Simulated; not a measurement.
A geometry of BaTiO₃ away from equilibrium: the start of the relaxation of a generated cell, BaTiO3 built in the AFLOW prototype ABC3_hR10_167_a_b_e (as in LiNbO3). Computed with PBEsol (plane waves to 420 eV, PAW, scalar-relativistic). Γ-centred k-mesh 5×5×5 on the run's cell (coarser than for final values), Fermi–Dirac smearing 0.05 eV.

```xyz
10
Lattice="2.8629 1.6529 5.0013 -2.8629 1.6529 5.0013 0.0000 -3.3058 5.0013" Properties=species:S:1:pos:R:3 pbc="T T T"
Ba     0.0000     0.0000     3.7510
Ba     0.0000     0.0000    11.2530
Ti     0.0000     0.0000     0.0000
Ti     0.0000     0.0000     7.5020
O     -0.6159     1.6529     8.7523
O     -1.1235    -1.3599     8.7523
O      1.7394    -0.2930     8.7523
O      0.6159    -1.6529     6.2517
O      1.1235     1.3599     6.2517
O     -1.7394     0.2930     6.2517
```

**Question.** Give the Cartesian forces on all atoms (eV/Å).

**Answer.** 
```json
[
 {"atom": "Ba1", "Fx": "0.00", "Fy": "0.00", "Fz": "0.00"},
 {"atom": "Ba2", "Fx": "0.00", "Fy": "0.00", "Fz": "0.00"},
 {"atom": "Ti3", "Fx": "0.00", "Fy": "0.00", "Fz": "0.00"},
 {"atom": "Ti4", "Fx": "0.00", "Fy": "0.00", "Fz": "0.00"},
 {"atom": "O5", "Fx": "4.02", "Fy": "0.00", "Fz": "0.00"},
 {"atom": "O6", "Fx": "-2.01", "Fy": "3.48", "Fz": "0.00"},
 {"atom": "O7", "Fx": "-2.01", "Fy": "-3.48", "Fz": "0.00"},
 {"atom": "O8", "Fx": "-4.02", "Fy": "0.00", "Fz": "0.00"},
 {"atom": "O9", "Fx": "2.01", "Fy": "-3.48", "Fz": "0.00"},
 {"atom": "O10", "Fx": "2.01", "Fy": "3.48", "Fz": "0.00"}
]
```

**Question.** What is the pressure?

**Answer.** -6.8 GPa, compression positive.

**Question.** How much energy per atom can still be gained by relaxing?

**Answer.** 0.61 eV/atom; the path ends in Pm-3m (No. 221) (cubic perovskite type).

No spin polarisation in the result.

The run could not lower the symmetry of its start; a shaken copy of this end point relaxes with PBEsol to R3m (No. 160), 4 meV/atom lower.

This is a high-temperature form of BaTiO3; at low temperature it distorts.
